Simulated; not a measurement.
Be$_{2}$C:
```
Be2C
1.0
    0.00000     2.15266     2.15266
    2.15266     0.00000     2.15266
    2.15266     2.15266     0.00000
Be C
2 1
Direct
  0.75000   0.75000   0.75000
  0.25000   0.25000   0.25000
  0.00000   0.00000   0.00000
```

Relaxed with HSE06. Special points in fractions of this cell's reciprocal vectors: Γ (0.000, 0.000, 0.000); X (0.500, 0.000, 0.500); U (0.625, 0.250, 0.625); K (0.375, 0.375, 0.750); L (0.500, 0.500, 0.500); W (0.500, 0.250, 0.750).

Question: List the band energies nearest the valence-band maximum at these points for plane-wave PAW HSE06.

Answer: In eV from the valence-band maximum; about four levels below and three above (degenerate sets whole), none deeper than 8.9 eV; … stands for higher levels left out; points with the same levels are listed once.

| k | below | above |
|---|---|---|
| Γ | 0.00 0.00 0.00 | 5.17 5.17 5.17 |
| X | -7.61 -5.26 -5.26 | 1.92 6.88 … |
| U | -7.60 -7.05 -4.43 | 4.23 9.65 13.29 |
| L | -2.04 -2.04 | 6.08 6.08 8.42 |
| W | -6.89 -6.61 -6.61 | 6.81 9.61 … |

Space group Fm-3m (fluorite or antifluorite type). The HSE06 relaxation kept the symmetry of its start. The hybrid was solved on a coarse mesh, the path and, where they were found, the r²SCAN edge points; its band edges are the extreme levels among these.

Potentials: the earlier of the program's two PAW sets. The files were generated under PBE; for other functionals the program regenerates the frozen cores, and for LDA and PBEsol the local potential too.
